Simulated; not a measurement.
Input and command of a calculation (plane waves; scalar-relativistic PAW potentials unless the input names others):

```yaml
crystal:
  lattice:
    - [3.9088913639, 0.0, 0.0]
    - [0.0, 3.9088913639, 0.0]
    - [0.0, 0.0, 3.9087215036]
  atoms:
    - { symbol: Ti, position: [0.0, 0.5, 0.5] }
    - { symbol: Ti, position: [0.5, 0.0, 0.5] }
    - { symbol: Ti, position: [0.5, 0.5, 0.0] }
    - { symbol: Be, position: [0.0, 0.0, 0.0] }
basis:
  ecutwfc: 420
kpoints:
  mp_grid: { grid: [12, 12, 12] }
hamiltonian:
  xc: pbe
scf:
  max_iter: 75
output:
  forces: true
  eigenvalues: true
  stress: true
```

```bash
dft run input.yaml --threads 1 --pin off --max-ram 2560MiB --backend cpu --events-out ev --progress --plain --runs-dir out
```

Question: Will this input run?

Answer: The program refuses it, because of no occupation method (scf.occupations: {"method": "gaussian", "width": 0.1} → not typed). With the sound run's settings it is accepted.

Abridged log:
```
Error: YAML parse error: `scf.occupations.method` is required: fixed only where the cell keeps a band gap throughout the run, explicit beside scf.occupations.values (under evaluate: without them), else a smearing such as fermi_dirac (scf.occupations.width is optional; its entry in the input reference gives the default)
```